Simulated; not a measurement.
Relaxed bulk NaTlO:

```
CELL_PARAMETERS angstrom
3.55449 0.00000 0.00000
-1.77724 3.07828 0.00000
0.00000 0.00000 11.59404
ATOMIC_POSITIONS crystal
Na 0.66667 0.33333 0.89598
Na 0.33333 0.66667 0.39598
Tl 0.33333 0.66667 0.11427
Tl 0.66667 0.33333 0.61427
O 0.00000 0.00000 0.98975
O 0.00000 0.00000 0.48975
```

Miller indices refer to the conventional cell of P6_3mc (No. 186), a = 3.554 Å, b = 3.554 Å, c = 11.594 Å, α = 90.00°, β = 90.00°, γ = 120.00°. The bulk's gap is 1.00 eV.

The (001) slab of 12 planes, 19.9 Å thick with 15 Å of vacuum as cut; outer planes Tl (top) and Na (bottom).

Method: DFT PBE, scalar-relativistic, plane waves, PAW. Cutoff 420 eV; k points 9×9×1 on the computed 12-atom cell (Γ-centred); Gaussian smearing, width 0.05 eV; no spin polarisation. The cell repeats along c with a dipole correction in the vacuum.

This cut of an insulator is polar or leaves open shells, so the slab is metallic here; real surfaces compensate by reconstruction or adsorbates.

Results for the relaxed slab:

| Item | Value |
| --- | --- |
| Surface energy (mean of both faces) | 0.38 J/m² |
| Gap of the slab on the mesh | none (metal or semimetal) |
| Work function | 5.03 eV (top), 2.37 eV (bottom) |
| Dipole of the slab along +c, per cell | -0.16 e·Å |

Relaxation lowers the energy by 0.017 J/m² a face; the largest move is 0.159 Å.

| plane (bottom to top) | atoms | spacing to next, bulk (Å) | relaxed (Å) | change (%) |
| --- | --- | --- | --- | --- |
| 1 | Na | 1.087 | 0.993 | -8.7 |
| 2 | O | 1.444 | 1.492 | +3.3 |
| 3 | Tl | 3.266 | 3.388 | +3.7 |
| 4 | Na | 1.087 | 1.039 | -4.4 |
| 5 | O | 1.444 | 1.469 | +1.8 |
| 6 | Tl | 3.266 | 3.337 | +2.2 |
| 7 | Na | 1.087 | 1.044 | -4.0 |
| 8 | O | 1.444 | 1.467 | +1.6 |
| 9 | Tl | 3.266 | 3.335 | +2.1 |
| 10 | Na | 1.087 | 1.043 | -4.1 |
| 11 | O | 1.444 | 1.475 | +2.2 |
| 12 | Tl |  |  |  |

Spin-orbit coupling is left out, which matters for the bands of heavy elements. In some of the runs charge leaks into the vacuum, so their work functions can be off.

Wall-clock times, where recorded: PBE cell relaxation (6 atoms), 44 s on 4 threads of Arm Neoverse V1; PBE single point (2 runs, 6 to 12 atoms), 46 to 55 s each on one thread (processor not recorded); PBE relaxation (12 atoms), 3.6 min on one thread (processor not recorded). Launch command of the longest: `dft run input.yaml --threads 1 --pin off --max-ram 3072MiB --backend cpu --events-out ev --progress --plain --runs-dir out`. This isn't a like-for-like benchmark. Some hosts were shared, and the program was a development build.
